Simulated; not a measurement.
A run. Input:

Input:
```yaml
crystal:
  lattice:
    - [0.0, 3.3303170902, 3.3303170902]
    - [3.3303170902, 0.0, 3.3303170902]
    - [3.3303170902, 3.3303170902, 0.0]
  atoms:
    - { symbol: La, position: [0.5, 0.5, 0.5] }
    - { symbol: Bi, position: [0.0, 0.0, 0.0] }
kpoints:
  mp_grid: { grid: [11, 11, 11] }
basis: { xc_grid: 2 }
hamiltonian:
  xc: pbe
  pseudopotentials: { kind: paw }
scf:
  occupations: { method: gaussian, width: 0.1 }
checkpoint: { read: metal.run }
output: { write_density: true, elf: true, volumetric_format: npy }
```

Output (shortened):

```
Pseudopotential: La, paw, valence charge 11
Pseudopotential: Bi, paw, valence charge 15
Functional definition: PBE
Crystal: 2 atoms, lattice volume = 73.873 Å³
Basis set: ecut = 420 eV, 1459 PW (Γ), exchange–correlation on 64×64×64 points (8 copies of the dense FFT grid, shifted against one another)
Bands: 21, of which v1, the nominal top of the filled ones, is band 13 counted from 1 (12 counted from 0)
Symmetry: 48 space group operations
Space group: Fm-3m (ITA 225), of the structure as read, at distance tolerance 4.2e-5 Å
k-points: 56 of 1331
Stability of the state it starts from, as read at its close in the unpolarized treatment …
iter 1 solved again at ethr=9.44e-8 eV; its pass at ethr=3.10e-3 eV (dr2=2.46e-5 eV) is discarded
SCF iter   1: F=—  HF=-18648.777440 eV  |F-HF|=—  |Δ(HF+E_count)|=         —  Δρ=3.09e-7  dr2=5.75e-11  ethr=9.44e-8  ⟨swp⟩=3.9  Hψ=8810  notcnv=0
preconditioner: auto → none
SCF iter   2: F=-18648.777440 eV  HF=-18648.777440 eV  |F-HF|=7.28e-12  |Δ(HF+E_count)|=   6.35e-8  Δρ=2.45e-7  dr2=2.76e-11  ethr=1.00e-12  ⟨swp⟩=5.6  Hψ=4678  notcnv=0
SCF 1 converged in 2 iterations: F = -18648.777440 eV  dr2 = 2.76e-11
SCF converged after 2 iterations
Free energy (F): -18648.777440 eV
Harris-Foulkes:  -18648.777440 eV  (|F-HF|=7.28e-12)
Internal energy: -18648.776356 eV  (E = F + TS)
E sigma→0 (E₀):  -18648.776898 eV
Entropy (-TS):   -0.001084 eV (-0.542 meV/atom)
Fermi energy:    9.769675 eV
--- Per-component energies (eV) ---
  E_band       = -156.534748
  E_kinetic    = 494.582219
  E_local      = -1982.823365  (includes V_loc(G=0)·N_el)
  E_nonlocal   = 653.333303
  E_hartree    = 659.848295
  E_xc         = -289.461968
  E_vxc        = -290.575587  (∫ρ·V_xc dr)
  E_paw        = -16080.750683  (= ΣΔE_a)
  E_vpaw       = -350.747355  (= ΣTr[D̂ρ^β])
  E_aug_tail   = -0.000435  (compensation charges beyond the density's cutoff)
  E_ewald      = -2103.503722
  E_smearing   = -0.001084  (= −TS)
  E_closure    = 0.000000  (closes the sum)
  Σ components = -18648.777440   (vs F -18648.777440, Δ=0.00e0)
  [band-id]    e_kinetic+e_local+e_nonlocal+2·e_hartree+e_vxc+e_vpaw+e_augmentation_tail = -156.534630   (vs E_band -156.534748, Δ=1.18e-4)
--- Band table (eV; the first three rows and the last of 56) ---
  k-point 0: bands = ["-23.1099", "-11.9190", "-11.9190", "-11.8731", "-11.8731", "-11.8731", "-6.7331", "-6.7331", "-6.7331", "-0.6143", "9.9503", "9.9503", "9.9503", "10.9602", "10.9602", "10.9602", "11.3671", "11.6706", "11.6706", "11.6830", "11.6830"]
  k-point 1: bands = ["-23.1089", "-11.9201", "-11.9201", "-11.8730", "-11.8727", "-11.8727", "-6.7571", "-6.7309", "-6.7309", "-0.5462", "9.4161", "9.6811", "9.6811", "10.9538", "11.0413", "11.0413", "11.4537", "11.6296", "11.6296", "11.6838", "11.7403"]
  k-point 2: bands = ["-23.1062", "-11.9234", "-11.9234", "-11.8730", "-11.8717", "-11.8717", "-6.8198", "-6.7248", "-6.7248", "-0.3599", "8.4809", "9.1720", "9.1720", "10.9405", "11.2098", "11.2098", "11.5628", "11.6180", "11.6180", "11.6859", "11.8309"]
  k-point 55: bands = ["-23.0946", "-11.9269", "-11.9115", "-11.8711", "-11.8694", "-11.8637", "-6.8654", "-6.8646", "-6.7913", "0.0067", "7.9023", "8.2602", "8.4104", "11.1438", "11.3114", "11.5357", "11.5482", "11.6087", "11.6474", "11.6792", "12.3854"]
```

Cost: very roughly 3 core-seconds on shared cores.

The workflow started from a Materials Project entry (that database holds measured and hypothetical structures alike); the Crystallography Open Database files this formula in space group No. 225, but the cells were not matched. Whether it is the stable phase at ambient conditions was not checked. The cell was relaxed with PBE under the symmetry of its start; phonons on a q-mesh show no instability. Spin–orbit coupling is left out wherever it is not named.

Potentials: the later of the program's two PAW sets.

The program is a plane-wave DFT code.
